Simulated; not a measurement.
Bi:
```yaml
crystal:
  lattice:
    - [0.00000, 2.47334, 2.47334]
    - [2.47334, 0.00000, 2.47334]
    - [2.47334, 2.47334, 0.00000]
  atoms:
    - { symbol: Bi, position: [0.00000, 0.00000, 0.00000] }
```

Relaxed with PBEsol. Special points in fractions of this cell's reciprocal vectors: Γ (0.000, 0.000, 0.000); X (0.500, 0.000, 0.500); U (0.625, 0.250, 0.625); K (0.375, 0.375, 0.750); L (0.500, 0.500, 0.500); W (0.500, 0.250, 0.750).

Q: List the band energies nearest the Fermi level at these points for DFT-PBEsol with PAW potentials.

A: In eV from the Fermi level; about four levels below and three above (degenerate sets whole), none deeper than 8.9 eV; … stands for higher levels left out; points with the same levels are listed once.

```json
[
 {"k": "Γ", "below": "–", "above": "5.09 5.09 5.09"},
 {"k": "X", "below": "-4.68", "above": "0.31 0.31 …"},
 {"k": "U", "below": "-3.77 -2.74", "above": "1.14 …"},
 {"k": "L", "below": "-5.52", "above": "3.44 3.44 …"},
 {"k": "W", "below": "-2.92 -2.92 -1.26", "above": "…"}
]
```

Space group Fm-3m (fcc (Cu type)). The start of the workflow was typed in or built on a structure type; neither database checked (COD, Materials Project) lists it. It is not the phase usual at ambient conditions (space group No. 166). Symmetry was held in the PBEsol relaxation. At this level the phase is mechanically unstable. Scalar-relativistic: spin–orbit coupling is off unless named, which matters more the heavier the elements.

Potentials: the earlier of the program's two PAW sets. The files were generated under PBE; for other functionals the program regenerates the frozen cores, and for LDA and PBEsol the local potential too.
